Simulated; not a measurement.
YPOs: settings compared

Run with:

```bash
dft run input.yaml --threads 1 --pin off --max-ram 2560MiB --backend cpu --events-out ev --progress --plain --runs-dir out
```

input.yaml:

```yaml
crystal:
  lattice:
    - [4.182781, 0.0, 0.0]
    - [-2.091391, 3.622398, 0.0]
    - [0.0, 0.0, 7.512263]
  atoms:
    - { symbol: Os, position: [0.3333, 0.6667, 0.25] }
    - { symbol: Os, position: [0.6666, 0.3333, 0.75] }
    - { symbol: "Y", position: [0.0, 0.0, 0.0] }
    - { symbol: "Y", position: [0.0, 0.0, 0.5] }
    - { symbol: P, position: [0.3333, 0.6667, 0.75] }
    - { symbol: P, position: [0.6666, 0.3333, 0.25] }
  symmetry: { tolerance: 0.0003 }
kpoints:
  mp_grid: { grid: [5, 5, 3], shift: [0, 0, 0] }
magnetization:
  spin_polarized: false
scf:
  occupations: { method: cold, width: 0.0189 }
hamiltonian:
  pseudopotentials: { kind: paw }
  xc: pbe
basis:
  ecutwfc: 420
output:
  forces: true
  stress: true
  eigenvalues: true
```

Origin of the cell: a known structure type with other elements, at an estimated volume, so it need not be a known compound.

Output of this run (shortened):

```
Warning: the atoms were moved onto the symmetric positions of the space group found under crystal.symmetry.tolerance 3.0e-4 (fractional; no operation is sought that the atoms, as they stand i […]
Pseudopotentials: kind: paw
Pseudopotential: Os, paw, valence charge 16, recommended cutoff 420 eV (normal), Os.paw
Pseudopotential: Y, paw, valence charge 11, recommended cutoff 420 eV (normal), Y.paw
Pseudopotential: P, paw, valence charge 5, recommended cutoff 420 eV (normal), P.paw
Functional definition: PBE
  exchange = pbe_x(kappa = kappa, mu = beta*pi^2/3)
  correlation = pbe_c(beta = beta)
Crystal: 6 atoms, lattice volume = 113.824 Å³
Basis set: ecut = 420 eV, 2215 PW (Γ), exchange–correlation on 60×60×108 points (8 copies of the dense FFT grid, shifted against one another)
Bands: 39, of which v1, the nominal top of the filled ones, is band 32 counted from 1 (31 counted from 0)
Symmetry: 24 space group operations
[… 8 lines left out …]
Initial density: superposition of atomic densities (neutral atoms: chi_scale 0, normalization atom), corrected by the library's trained network
Functional: x = pbe(κ = 0.804, μ = 0.219515), c = pbe(β = 0.066725)
SCF iter   1: F=—  HF=-31981.767871 eV  Δρ=5.22e-3  dr2=2.05e-2
SCF iter   2: F=—  HF=-31981.767141 eV  S|Δr|=    0.00e0  Δρ=2.50e-3  dr2=3.80e-3  defer=24
SCF iter   3: F=—  HF=-31981.767129 eV  S|Δr|=    0.00e0  Δρ=5.13e-4  dr2=2.44e-4  defer=16
SCF iter   4: F=—  HF=-31981.767158 eV  S|Δr|=    0.00e0  Δρ=9.03e-5  dr2=8.36e-6  defer=16
SCF iter   5: F=—  HF=-31981.767174 eV  S|Δr|=    0.00e0  Δρ=1.45e-5  dr2=2.03e-7  defer=16
SCF iter   6: F=-31981.767174 eV  HF=-31981.767174 eV  S|Δr|=    0.00e0  Δρ=2.52e-6  dr2=4.94e-9
SCF 1 converged in 6 iterations: F = -31981.767174 eV  dr2 = 4.94e-9
SCF converged after 6 iterations
Stability not checked: this state was not tested for a lower state beside it, because cold or Methfessel-Paxton smearing, or corrected tetrahedra, fill the levels in a way that the test cannot read (fill_not_monotonic; […]
Free energy (F): -31981.767174 eV
Harris-Foulkes:  -31981.767174 eV  (|F-HF|=1.29e-9)
Internal energy: -31981.766182 eV  (E = F + TS)
E sigma→0 (E₀):  -31981.766843 eV
Entropy (-TS):   -0.000992 eV (-0.165 meV/atom)
Fermi energy:    14.422639 eV
--- Per-component energies (eV) ---
  E_band       = -519.085866
  E_kinetic    = 1885.722286
  E_local      = -3943.293987  (includes V_loc(G=0)·N_el)
  E_nonlocal   = 161.066597
  E_hartree    = 1505.703708
  E_xc         = -1006.456956
  E_vxc        = -1092.338732  (∫ρ·V_xc dr)
  E_paw        = -24813.410382  (= ΣΔE_a)
  E_vpaw       = -541.650774  (= ΣTr[D̂ρ^β])
  E_aug_tail   = -0.000125  (compensation charges beyond the density's cutoff)
  E_ewald      = -5771.097323
  E_smearing   = -0.000992  (= −TS)
  Σ components = -31981.767174   (vs F -31981.767174, Δ=0.00e0)
--- Forces (eV/Å), atoms counted from 1 ---
  atom   1  Os    -0.000000     0.000000     0.000000
  atom   2  Os     0.000000    -0.000000    -0.000000
  atom   3  Y      0.000000     0.000000     0.000000
  atom   4  Y     -0.000000    -0.000000    -0.000000
  atom   5  P     -0.000000    -0.000000    -0.000000
  atom   6  P      0.000000     0.000000     0.000000
  max |Σ_I F_I| component: 5.09e-17 eV/Å
--- Stress (GPa, compression-positive) ---
      -10.883471      -0.000000       0.000000
       -0.000000     -10.883471      -0.000000
        0.000000      -0.000000       5.598244
  P = ⅓ Tr σ = -5.3896 GPa (-53.896 kbar)
```

The same input was run again with these changes:

1. `kpoints.mp_grid.grid` [5, 5, 3] → [8, 8, 4]
2. `basis.ecutrho_ratio` default → 9
3. `scf.occupations.width` 0.0189 → default; `scf.occupations.method` cold → tetrahedron_uncorrected; `hamiltonian.hubbard` default → { sites: [{ species: "Y", l: d, u_eff: 3.0 }], double_counting: fll }
4. `kpoints.mp_grid.grid` [5, 5, 3] → [5, 4, 4]; `scf.max_iter` default → 75

```
 run        end  SCF iterations  P (GPa)  max force component (eV/Å)  moment (μB)  ΔE(σ→0) (meV/atom)
base  converged               6    -5.39                       0.000            –                   0
   1  converged               6    -5.26                       0.000            –                1.34
   2  converged               6    -5.39                       0.000            –                0.00
   3  converged               8    -1.55                       0.000            –                   –
   4  converged               6    -5.12                       0.102            –               12.92
```

Energies are compared only where functional, datasets, charge and starting cell are the same.

Not properties of the system: run 4 (a mesh that breaks the symmetry).

Caveats of the base run: no moments, though an odd count or open d shells may carry them; no spin-orbit coupling, though heavy elements are present; the k mesh is coarse if the cell is a metal.

Run 4: the k mesh keeps only part of the crystal's symmetry.

Time of the base run: 2.8 s on 1 thread of Arm Neoverse V2 (shared host), peak memory 0.37 GiB, from the program's own first density.
